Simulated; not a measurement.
Given:

Relaxed YOF (space group R-3m):

```yaml
crystal:
  lattice:
    - [3.73767, 2.15794, 12.38231]
    - [0.00000, 2.15794, 12.38231]
    - [1.86884, -1.07897, 12.38231]
  atoms:
    - { symbol: Y, position: [0.62910, 0.74180, 0.74180] }
    - { symbol: Y, position: [0.12910, 0.74180, 0.74180] }
    - { symbol: Y, position: [0.87090, 0.25820, 0.25820] }
    - { symbol: Y, position: [0.37090, 0.25820, 0.25820] }
    - { symbol: O, position: [0.68940, 0.62120, 0.62120] }
    - { symbol: O, position: [0.18940, 0.62120, 0.62120] }
    - { symbol: O, position: [0.81060, 0.37880, 0.37880] }
    - { symbol: O, position: [0.31060, 0.37880, 0.37880] }
    - { symbol: F, position: [0.93479, 0.13042, 0.13042] }
    - { symbol: F, position: [0.43479, 0.13042, 0.13042] }
    - { symbol: F, position: [0.56521, 0.86958, 0.86958] }
    - { symbol: F, position: [0.06521, 0.86958, 0.86958] }
```

The atoms are displaced by Q × the pattern below (from a DFPT mode at T = (0.5, 0.5, 0.5), largest move 1; Q in Å), at fixed cell. (q is in reciprocal vectors of the primitive cell; the cell shown is doubled to hold the pattern.)

```json
[
 {"atom": "Y1", "x": "0.000", "y": "0.000", "z": "0.927"},
 {"atom": "Y2", "x": "0.000", "y": "0.000", "z": "-0.927"},
 {"atom": "Y3", "x": "0.000", "y": "0.000", "z": "-0.927"},
 {"atom": "Y4", "x": "0.000", "y": "0.000", "z": "0.927"},
 {"atom": "O5", "x": "0.000", "y": "0.000", "z": "1.000"},
 {"atom": "O6", "x": "0.000", "y": "0.000", "z": "-1.000"},
 {"atom": "O7", "x": "0.000", "y": "0.000", "z": "-1.000"},
 {"atom": "O8", "x": "0.000", "y": "0.000", "z": "1.000"},
 {"atom": "F9", "x": "0.000", "y": "0.000", "z": "0.348"},
 {"atom": "F10", "x": "0.000", "y": "0.000", "z": "-0.348"},
 {"atom": "F11", "x": "0.000", "y": "0.000", "z": "-0.348"},
 {"atom": "F12", "x": "0.000", "y": "0.000", "z": "0.348"}
]
```

The numbers are results of LDA (plane waves to 420 eV, PAW, scalar-relativistic), not measurements. k mesh 10×10×10 (Γ-centred), Fermi-Dirac smearing 0.05 eV. Energies are smeared free energies. YOF is run without spin polarisation. YOF was relaxed with its symmetry unable to fall. The zero of ΔE is the undisplaced structure.

The scan covers Q from -0.100 to 0.100 Å in 13 points.

### Question
What is the energy change at Q = 0.100 Å?

### Answer
154.0 meV/cell.

### Question
What harmonic wavenumber does the curvature at Q = 0 give?

### Answer
147 cm⁻¹.

(A displaced cell: forces are minus the slopes of the energy, force constants its curvatures, and phonons follow from these.)
